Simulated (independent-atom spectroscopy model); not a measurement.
## X-ray reflectivity of TiN / CaF₂ / LiF / Si

Model calculation of the specular X-ray reflectivity by Parratt recursion with Névot-Croce roughness and Henke factors; no beam divergence or background; θ is the grazing angle of incidence, not 2θ. Photon energy 10000 eV; layers from the top.

| layer | density (g/cm³) | thickness (nm) | roughness of its top (nm) |
| --- | --- | --- | --- |
| TiN | 4.53 | 4.86 | 0.73 |
| CaF₂ | 3.06 | 16.4 | 0.51 |
| LiF | 2.63 | 10.7 | 0.86 |
| Si | 2.33 | substrate | 0.26 |

```tsv
θ (°)	log₁₀ R
0.07	-0.01
0.09	-0.02
0.11	-0.02
0.13	-0.03
0.15	-0.03
0.17	-0.04
0.19	-0.10
0.21	-0.27
0.23	-0.57
0.25	-0.90
0.27	-1.08
0.29	-1.12
0.31	-1.16
0.33	-1.26
0.35	-1.42
0.37	-1.62
0.39	-1.78
0.41	-1.85
0.43	-1.88
0.45	-1.94
0.47	-2.04
0.49	-2.17
0.51	-2.32
0.53	-2.48
0.55	-2.64
0.57	-2.76
0.59	-2.84
0.61	-2.89
0.63	-2.97
0.65	-3.11
0.67	-3.34
0.69	-3.62
0.71	-3.83
0.73	-3.86
0.75	-3.84
0.77	-3.88
0.79	-3.98
0.81	-4.09
0.83	-4.17
0.85	-4.22
0.87	-4.21
0.89	-4.15
0.91	-4.07
0.93	-4.01
0.95	-4.01
0.97	-4.07
0.99	-4.17
1.01	-4.24
1.03	-4.24
1.05	-4.21
```

The reflectivity stays below one half from 0.23° on. Away from its ends the grid shows 2 minima deeper than 0.02 in log₁₀ R, and log₁₀ R is -4.2 at 1.05°.
